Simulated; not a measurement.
Here is the system:

GaAgSe₂:
```cif
data_Ag4Ga4Se8
_chemical_formula_sum 'Ag4 Ga4 Se8'
_space_group_name_H-M_alt 'I-42d'
_space_group_IT_number 122
_space_group_name_Hall 'I -4 2bw'
_cell_length_a 6.02890
_cell_length_b 6.02890
_cell_length_c 11.06340
_cell_angle_alpha 90.000
_cell_angle_beta 90.000
_cell_angle_gamma 90.000
loop_
_atom_site_label
_atom_site_type_symbol
_atom_site_symmetry_multiplicity
_atom_site_Wyckoff_symbol
_atom_site_fract_x
_atom_site_fract_y
_atom_site_fract_z
_atom_site_occupancy
Ag1 Ag 4 a 0.00000 0.00000 0.00000 1
Ga1 Ga 4 b 0.00000 0.00000 0.50000 1
Se1 Se 8 d 0.25000 0.21642 0.37500 1
```
(The calculation used a cell of 8 atoms; values per cell refer to that cell.)

This is the HSE06-relaxed structure.

All from DFT-HSE06 with PAW potentials, unless another level is named. Predict the band gap.

1.39 eV (direct).

What about the valence-band maximum?

at Γ.

Symmetry was held in the HSE06 relaxation. The run is not spin-polarised. The hybrid was solved on a coarse mesh, the path and, where they were found, the r²SCAN edge points; its band edges are the extreme levels among these. Spin–orbit coupling is left out wherever it is not named.

Potentials: the later of the program's two PAW sets.
